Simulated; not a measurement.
The relaxed structure here is a generated cell of Sn: the first start was made by placing the elements on the sites of a structure type, and the end was not matched to a known phase here, so it may be hypothetical. Known forms of Sn include space group No. 141, 227.

A relaxed structure of Sn. These are r2SCAN (plane waves to 500 eV, PAW, scalar-relativistic) values and carry that method's errors.

```
CELL_PARAMETERS angstrom
      3.23338     0.00000     0.00000
     -1.61669     2.80019     0.00000
      0.00000     0.00000     3.04969
ATOMIC_POSITIONS crystal
  Sn 0.00000 0.00000 0.00000
```

Question: Find the space group and the Wyckoff positions (tolerance 0.01 Å).

Answer: Space group P6/mmm (No. 191); a = 3.2334 Å, b = 3.2334 Å, c = 3.0497 Å, α = 90.00°, β = 90.00°, γ = 120.00°

| atom | site | symmetry | x | y | z |
|---|---|---|---|---|---|
| Sn | 1a | 6/mmm | 0.0000 | 0.0000 | 0.0000 |

This is the AFLOW prototype A_hP1_191_a (A_f, as in Sn).

Question: Give the shortest distances between elements (the closest pairs, up to four, under 3.6 Å).

Answer: Sn–Sn 3.05 Å.

```json
{
 "volume_per_atom": "27.61 Å³",
 "band_gap": "no gap (metallic)",
 "Density of states at the Fermi level": "about 0.40 states/eV/atom (0.05 eV Fermi–Dirac broadening, 17×17×15 k-mesh)"
}
```

No spin polarisation in the result.

The run could not lose the symmetry of its start: the end is stationary, and may be a saddle point rather than a minimum.

It was reached from a disturbed copy of a Im-3m (No. 229) cell (bcc (W type)), against which it lies -0.11 eV/atom.
